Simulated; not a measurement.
Consider the following.

Fe₂P₂O₇:
```cif
data_Fe2O7P2
_chemical_formula_sum 'Fe2 P2 O7'
_space_group_name_H-M_alt 'P 1'
_space_group_IT_number 1
_cell_length_a 4.50138
_cell_length_b 5.57115
_cell_length_c 5.19999
_cell_angle_alpha 103.235
_cell_angle_beta 99.418
_cell_angle_gamma 98.462
loop_
_space_group_symop_operation_xyz
  'x, y, z'
loop_
_atom_site_label
_atom_site_type_symbol
_atom_site_fract_x
_atom_site_fract_y
_atom_site_fract_z
_atom_site_occupancy
Fe1 Fe 0.48005 0.70249 0.32331 1
Fe2 Fe 0.51995 0.29751 0.67669 1
P1 P 0.09177 0.78851 0.78596 1
P2 P 0.90823 0.21149 0.21404 1
O1 O 0.00000 0.00000 0.00000 1
O2 O 0.21298 0.36967 0.38259 1
O3 O 0.78702 0.63033 0.61741 1
O4 O 0.27630 0.64089 0.94183 1
O5 O 0.72370 0.35911 0.05817 1
O6 O 0.28069 0.91979 0.62188 1
O7 O 0.71931 0.08021 0.37812 1
```
The run is spin-polarised.

This is the r²SCAN-relaxed structure.

Q: All from plane-wave PAW r²SCAN, unless another level is named. Estimate the magnetic order.

A: ferromagnetic.

Q: What about the Bader charges?

A: Fe +1.52, P +3.90, O -1.64 to -1.53 e.

Space group P-1. The workflow started from an entry of the Crystallography Open Database (COD), which files this formula under 3 space groups. Its standing as an ambient phase is unchecked. The r²SCAN relaxation kept the symmetry of its start; its stability against distortions is not shown here. The final state is ferromagnetic, chosen from 2 collinear starts compared on coarse meshes (ties went to the first, and starts can fall back to one state), not a proven ground state. Other orbital occupations within this spin state were not tried. No Hubbard U is applied.

Potentials: the later of the program's two PAW sets.
